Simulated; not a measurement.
An input:

Input:
```yaml
crystal:
  lattice:
    - [3.8414890089, 0.0, 0.0]
    - [-1.9207445045, 3.3268270701, 0.0]
    - [0.0, 0.0, 6.5261615434]
  atoms:
    - { symbol: Sn, position: [0.0, 0.0, 0.0] }
    - { symbol: Se, position: [0.6666666667, 0.3333333333, 0.7589650166] }
    - { symbol: Se, position: [0.3333333333, 0.6666666667, 0.2410349834] }
kpoints:
  mp_grid: { grid: [8, 8, 5] }
hamiltonian:
  xc: r2scan
  pseudopotentials: { paw: { folder: ./paw }, kind: paw }
scf:
  occupations: { method: gaussian, width: 0.01 }
relax:
  f_tol: 0.01
  max_steps: 60
  cell: { stress_tol: 0.008 }
output: { eigenvalues: true }
```

How many symmetry operations and irreducible k-points will the run report?

12 operations, 40 of 320 k-points.

With a cutoff of 500 eV, how many plane waves at Γ?

2057.

It took roughly 40 core-seconds on shared server cores.

Space group P-3m1 (CdI2 type). Symmetry was held in the r²SCAN relaxation. A crystal of weakly bound layers computed without a dispersion correction: the cell and the soft elastic constants depend strongly on that. Scalar-relativistic: spin–orbit coupling is off unless named, which matters more the heavier the elements.

Potentials: the earlier of the program's two PAW sets. The files were generated under PBE; for other functionals the program regenerates the frozen cores, and for LDA and PBEsol the local potential too.

The program is a plane-wave DFT code.
